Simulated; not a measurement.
CaF₂:
```cif
data_Ca4F8
_chemical_formula_sum 'Ca4 F8'
_space_group_name_H-M_alt 'P 1'
_space_group_IT_number 1
_cell_length_a 5.90341
_cell_length_b 3.56420
_cell_length_c 6.95220
_cell_angle_alpha 90.000
_cell_angle_beta 90.000
_cell_angle_gamma 90.000
loop_
_space_group_symop_operation_xyz
  'x, y, z'
loop_
_atom_site_label
_atom_site_type_symbol
_atom_site_fract_x
_atom_site_fract_y
_atom_site_fract_z
_atom_site_occupancy
Ca1 Ca 0.25052 0.25000 0.89165 1
Ca2 Ca 0.74948 0.75000 0.10835 1
Ca3 Ca 0.24948 0.75000 0.39165 1
Ca4 Ca 0.75052 0.25000 0.60835 1
F1 F 0.48171 0.25000 0.16272 1
F2 F 0.51829 0.75000 0.83728 1
F3 F 0.01829 0.75000 0.66272 1
F4 F 0.98171 0.25000 0.33728 1
F5 F 0.64204 0.75000 0.42429 1
F6 F 0.35796 0.25000 0.57571 1
F7 F 0.85796 0.25000 0.92429 1
F8 F 0.14204 0.75000 0.07571 1
```

Relaxed with PBEsol.

Problem. Decompose the optical modes at the zone centre into irreducible representations, and say which are infrared and Raman allowed.

Solution. Point group mmm: Γ_opt = 6Ag + 3Au + 3B1g + 5B1u + 6B2g + 2B2u + 3B3g + 5B3u. Infrared: B1u, B2u, B3u. Raman: Ag, B1g, B2g, B3g.

Problem. Assign frequencies (DFPT, the unnamed program at the PBEsol level (PAW); without the LO–TO term).

Solution. Au 85, B1u 105, B3u 124, Ag 130, B3g 130, B1g 151, B2u 196, B2g 198, Au 199, Ag 213, B1g 213, Ag 216, B3g 233, B1u 234, B3u 240, Ag 241, B1u 255, B2g 263, B3u 276, B2g 285, Au 293, B3u 306, B2u 312, B2g 312, Ag 337, B3g 338, Ag 340, B1u 343, B1g 345, B2g 347, B1u 362, B2g 386, B3u 417 cm⁻¹.

Subscripts of B labels follow the axes of the standard setting.

Space group Pnma. The workflow started from a Materials Project entry (that database holds measured and hypothetical structures alike); the Crystallography Open Database copy checked does not list it. It is not the phase usual at ambient conditions (space group No. 225). The cell was relaxed with PBEsol under the symmetry of its start; of distortions, only those at the zone centre were tested.

Potentials: the earlier of the program's two PAW sets. The files were generated under PBE; for other functionals the program regenerates the frozen cores, and for LDA and PBEsol the local potential too.
